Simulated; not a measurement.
Monolayer Si (flat triangular-type, P6/mmm in the vacuum cell, 1 atoms) is relaxed with r²SCAN+D4 (plane waves, PAW). What in-plane lattice constant results?

a = 2.457 Å.

Electronic character: metallic. Work function: 4.56 eV.

The layer was typed in or built on a layer type; whether it exists free-standing was not checked. It is flat by the symmetry kept. The cell was relaxed with r²SCAN+D4 under the symmetry of its start; its stability against distortions is not shown here.

Potentials: the later of the program's two PAW sets.
